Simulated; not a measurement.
In plane-wave PAW PBEsol, Be in the bcc (W type) structure (Im-3m) relaxes to a = 2.492 Å.

Electronic character: metallic (no gap).

An equation-of-state fit gives a bulk modulus of 1250 kbar. The relaxed-ion elastic constants in GPa are C11 = 181, C12 = 96.9, C44 = 211. The elastic constants imply a Debye temperature near 1260 K.

The workflow started from a Materials Project entry (that database holds measured and hypothetical structures alike); the Crystallography Open Database copy checked does not list it. It is not the phase usual at ambient conditions (space group No. 194). The cell was relaxed with PBEsol under the symmetry of its start; its stability against distortions is not shown here. As this level gives no gap, shear constants depend on the k-mesh and smearing (Fermi–Dirac, 0.1 eV here).

Potentials: the earlier of the program's two PAW sets. The files were generated under PBE; for other functionals the program regenerates the frozen cores, and for LDA and PBEsol the local potential too.
